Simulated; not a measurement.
The elements of this relaxed trial crystal are hidden behind letters.

```
lattice vectors (Å)
   3.4736    0.0000    0.0000
  -1.7368    3.0082    0.0000
   0.0000    0.0000    8.6274
fractional positions
X 0.3333 0.6667 0.2356
X 0.0000 0.0000 0.5476
Z 0.0000 0.0000 0.0157
Z 0.6667 0.3333 0.7668
```

Computed with DFT PBE, scalar-relativistic, plane waves, PAW. Settings of the last relaxation (4-atom cell): 420 eV, 18×18×6 k points, Gaussian smearing of 0.10 eV, no spin polarisation.

- Space group: P3m1 (No. 156)
- Conventional cell: a = 3.474 Å, c = 8.627 Å
- Volume per atom: 22.54 Å³
- Density: 8.91 g/cm³
- Formation energy: −0.32 eV/atom
- Gap on the 18×18×6 mesh of the 4-atom cell: 0 eV (a metal)

Energies are uncorrected and count from the elements' standard states at the same level.

Task: X is a d-block element of period 4 and Z is a d-block element of period 6. Which elements are they?

Result: X = Sc, Z = Au, so the formula is ScAu. Density times volume gives a mean mass of 8.91 × 22.54/1.6605 = 120.9 u per atom, and this set has 121.0 u. Sc on its first site is surrounded by 3 Au at 2.76 Å and 9 Sc at 3.36–3.47 Å; Sc on its second site is surrounded by 3 Au at 2.76 Å and 9 Sc at 3.36–3.47 Å; around Au on its first site lie 3 Sc at 2.76 Å and 3 Au at 2.94 Å; 1 more site not described. Other sets within the hints have nearly the same mass, so mass alone doesn't settle it; this one was computed.

Spin–orbit coupling, which can matter for Au, is left out. The cell is a metal run without spin, though a test with spin on the coarse mesh kept 0.7 μB a cell, so a magnetic state probably lies lower. Symmetry constrained the relaxation, so the result can be a saddle point.

Wall time of the runs with 4 atoms in the input, where recorded: PBE single point (2 runs), 5.2 to 31 s each; PBE cell relaxation (2 runs), 72 s to 9.8 min each. They ran on one thread of Intel Xeon at 2.5 GHz (Skylake/Cascade Lake). Launch command: `dft run input.yaml --threads 1 --pin off --max-ram 2560MiB --backend cpu --events-out ev --progress --plain --runs-dir out`. This isn't a like-for-like benchmark. The hosts were shared, and the program was a development build.
